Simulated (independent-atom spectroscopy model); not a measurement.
X-ray reflectivity of ZrN / Al₂O₃

Simulated: specular X-ray reflectivity by Parratt recursion with Névot-Croce roughness and Henke factors; no beam divergence or background; θ is the grazing angle of incidence, not 2θ. Photon energy 17479.3 eV; layers from the top.

```csv
layer,density (g/cm³),thickness (nm),roughness of its top (nm)
ZrN,6.49,6.92,0.54
Al₂O₃,3.95,substrate,1
```

| θ (°) | log₁₀ R |
| --- | --- |
| 0.1 | -0.01 |
| 0.15 | -0.44 |
| 0.2 | -1.08 |
| 0.25 | -1.75 |
| 0.3 | -2.45 |
| 0.35 | -2.84 |
| 0.4 | -2.94 |
| 0.45 | -3.10 |
| 0.5 | -3.39 |
| 0.55 | -3.73 |
| 0.6 | -4.02 |
| 0.65 | -4.20 |
| 0.7 | -4.35 |
| 0.75 | -4.54 |
| 0.8 | -4.78 |
| 0.85 | -5.01 |
| 0.9 | -5.22 |
| 0.95 | -5.42 |
| 1 | -5.62 |
| 1.05 | -5.83 |
| 1.1 | -6.04 |
| 1.15 | -6.26 |
| 1.2 | -6.48 |
| 1.25 | -6.69 |
| 1.3 | -6.92 |
| 1.35 | -7.14 |
| 1.4 | -7.37 |
| 1.45 | -7.61 |
| 1.5 | -7.85 |
| 1.55 | -8.09 |
| 1.6 | -8.33 |
| 1.65 | -8.58 |
| 1.7 | -8.84 |

The reflectivity stays below one half from 0.15° on. Away from its ends the grid shows no minima deeper than 0.02 in log₁₀ R, and log₁₀ R is -8.8 at 1.7°.
